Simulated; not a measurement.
A starting guess for Nd2HgS4:

```
CELL_PARAMETERS angstrom
      0.00000     5.72450     5.72450
      5.72450     0.00000     5.72450
      5.72450     5.72450     0.00000
ATOMIC_POSITIONS crystal
  Nd 0.62500 0.12500 0.62500
  Nd 0.62500 0.62500 0.62500
  Nd 0.12500 0.62500 0.62500
  Nd 0.62500 0.62500 0.12500
  Hg 0.25000 0.25000 0.25000
  Hg 0.00000 0.00000 0.00000
  S  0.86801 0.86801 0.86801
  S  0.85403 0.38199 0.38199
  S  0.86801 0.86801 0.39597
  S  0.38199 0.85403 0.38199
  S  0.39597 0.86801 0.86801
  S  0.38199 0.38199 0.38199
  S  0.86801 0.39597 0.86801
  S  0.38199 0.38199 0.85403
```
Starting moments (μB, in the order of the atoms Nd Nd Nd Nd Hg Hg S S S S S S S S): 3.0 3.0 3.0 3.0 0.0 0.0 0.0 0.0 0.0 0.0 0.0 0.0 0.0 0.0.

What pressure and largest force component does plane-wave PAW r²SCAN find here?

2.0 GPa and 0.21 eV/Å.

Cell and atoms are relaxed under the start's symmetry. What changes?

The volume grows by 2.5 % and the energy changes by -6 meV/atom; space group Fd-3m. Structure at the end of this first relaxation, on a coarse k-mesh:
```
CELL_PARAMETERS angstrom
      0.00000     5.77103     5.77103
      5.77103     0.00000     5.77103
      5.77103     5.77103     0.00000
ATOMIC_POSITIONS crystal
  Nd 0.62500 0.12500 0.62500
  Nd 0.62500 0.62500 0.62500
  Nd 0.12500 0.62500 0.62500
  Nd 0.62500 0.62500 0.12500
  Hg 0.25000 0.25000 0.25000
  Hg 0.00000 0.00000 0.00000
  S  0.86918 0.86918 0.86918
  S  0.85753 0.38082 0.38082
  S  0.86918 0.86918 0.39247
  S  0.38082 0.85753 0.38082
  S  0.39247 0.86918 0.86918
  S  0.38082 0.38082 0.38082
  S  0.86918 0.39247 0.86918
  S  0.38082 0.38082 0.85753
```

The start of the workflow was typed in or built on a structure type; neither database checked (COD, Materials Project) lists it. Whether it is the stable phase at ambient conditions was not checked. Symmetry was held in the r²SCAN relaxation; whether a distortion lowers the energy is not shown. The runs shown start from the moments given; the last run of the workflow is ferromagnetic, chosen from 2 collinear starts compared on coarse meshes (ties went to the first, and starts can fall back to one state), not a proven ground state. The 4f shell is in the valence, and the state reached may lie above the lowest one. No Hubbard U is applied. Spin–orbit coupling is left out wherever it is not named.

Potentials: the later of the program's two PAW sets.
